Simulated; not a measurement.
# A decomposition energy, worked out: CdBr3

Method: DFT PBE, scalar-relativistic, plane waves, PAW. Settings: cutoff 420 eV, Γ-centred meshes spaced at most about 0.3 Å⁻¹, and about 0.25 Å⁻¹ or finer for metals (2π included), Gaussian smearing. No spin polarisation.

The zero of energy is the elements' standard structures at the same level; no fitted shifts are applied. The references include crystalline Br.

All energies are static (0 K, no zero-point motion). No dispersion correction is applied, so the spacing and binding between layers, chains or molecules are poorly described (CdBr3 P4/mmm, CdBr2 R-3m). In CdBr3 P4/mmm an odd number of electrons in the primitive cell allows no gap without spin; a larger cell or a magnetic state could open one. The reference form of Br is held partly by dispersion forces, which this level lacks.

A trial structure of CdBr3 (reached from: Tm3Mg type (P4/mmm); relaxed: space group P4/mmm (No. 123), a = 3.447 Å, c = 11.282 Å) has a formation energy of -0.211 eV/atom. At its composition the lowest mixture among the elements and 1 reference phase computed alike (others may be missing) consists of these:

```
       phase             source  ΔE_f (eV/atom)
 Br2 (solid)            element           0.000
CdBr2 (R-3m)  Materials Project          -0.887
```

Task: Write the balanced decomposition and find its energy per atom, per formula unit and per mole of formula units.

Result: Balancing Cd and Br gives 2 CdBr3 → Br2 + 2 CdBr2. The left side holds 8 atoms, and the products take 2/8 (Br2) and 6/8 (CdBr2) of them. The mixture therefore lies at 2/8 × (0.000) + 6/8 × (-0.887) = -0.665 eV/atom. The reaction energy is -0.665 − (-0.211) = -0.454 eV/atom. Times 4 atoms that is -1.816 eV per CdBr3, and times 96.485 it is -175 kJ per mole of CdBr3. Decomposition is downhill, so the trial structure is unstable against this mixture.
